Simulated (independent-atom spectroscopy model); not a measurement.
Simulated characterisation of Ba₂CuP₂O₈

Density 4.187 g/cm³ (from a DFT-relaxed cell); formula mass 528 g/mol; mass fractions Ba 52.0 %, Cu 12.0 %, P 11.7 %, O 24.2 %.

**Photoelectron survey.** Simulated without chemical shifts from Dirac-Slater cross sections, dipole angular factors and TPP-2M paths; analyser transmission is flat. The TPP-2M gap parameter is set to 0, which shortens the paths if the solid is an insulator. The tabulated P 2p energy lies about 5 eV above that of elemental phosphorus, near the values of phosphates. Listed are full shells bound by more than 14 eV, with kinetic energy above 150 eV and area above 1 % of the strongest (a doublet is listed only if both partners pass the cuts on binding and kinetic energy, and then whole if its stronger partner passes 1 %); Auger lines and the 2s levels of N, O and F are left out, and shallow levels are bands in real solids.

Conditions: photon energy 1486.7 eV, 90° between source and analyser.

```
binding energy (eV)  assignment  relative intensity
               14.8    Ba 5p3/2                 3.1
               17.0    Ba 5p1/2                 1.6
               30.3       Ba 5s                 1.7
               75.1    Cu 3p3/2                 5.9
               77.3    Cu 3p1/2                 3.0
               89.9    Ba 4d5/2                23.8
               92.6    Ba 4d3/2                16.5
              122.5       Cu 3s                 3.7
              135.3     P 2p3/2                 5.1
              136.2     P 2p1/2                 2.6
              178.6    Ba 4p3/2                19.0
              189.3        P 2s                 8.7
              192.0    Ba 4p1/2                 9.2
              253.5       Ba 4s                 7.9
              532.0        O 1s                67.4
              780.5    Ba 3d5/2               100.0
              795.7    Ba 3d3/2                67.8
              932.7    Cu 2p3/2                29.2
              952.3    Cu 2p1/2                14.6
             1063.0    Ba 3p3/2                34.3
             1096.7       Cu 2s                 8.5
             1137.0    Ba 3p1/2                13.8
             1293.0       Ba 3s                 7.8
```

**Photon attenuation.** Calculated by the mixture rule from the Elam, Ravel and Sieber tables (narrow beam).

```csv
hν (keV),μ/ρ (cm²/g),half-value layer (mm),photo (%),coherent (%),incoherent (%)
1.74,2329,0.000711,99.8,0.2,0.0
10,128.9,0.0128,98.5,1.4,0.1
15,43.81,0.0378,97.1,2.7,0.2
17.48,28.99,0.0571,96.2,3.4,0.4
28.3,7.896,0.210,91.9,6.6,1.5
30,6.755,0.245,91.1,7.1,1.8
50,7.595,0.218,95.4,2.9,1.7
140.5,0.5583,2.97,72.7,6.7,20.6
200,0.2738,6.05,54.3,7.1,38.5
249,0.1921,8.62,41.8,6.7,51.5
```

**X-ray fluorescence.** Simulated primary fluorescence of a thick homogeneous sample (Sherman equation, xraylib cascade cross sections); no secondary enhancement or detector response. Only a fixed set of main lines is modelled (Kα, Kβ; from Sc Lℓ, Lη, Lα, Lβ1-4,6,15, Lγ1-3; from Gd Mα and Mβ, which are rough), and Siegbahn partners within 80 eV are merged at their weighted mean. Lines under 1 keV or 0.3 % are left out.

Conditions: 30 keV photons, incidence 45°, take-off 45° from the surface.

```
energy (keV)  assignment  relative intensity  depth (μm)
       3.954       Ba Lℓ                0.68         4.6
       4.331       Ba Lη                0.38         5.9
       4.465    Ba Lα1,2                23.9         6.3
       4.827      Ba Lβ1                17.8         7.7
       4.897    Ba Lβ3,4                15.1         8.0
       5.157   Ba Lβ2,15                 5.4         9.1
       5.531      Ba Lγ1                 1.9         5.0
       5.804    Ba Lγ2,3                 1.9         4.3
       8.041    Cu Kα1,2               100.0         8.6
       8.905    Cu Kβ1,3                17.3          11
```

The depth is the 1/e sampling depth of each line in this geometry.
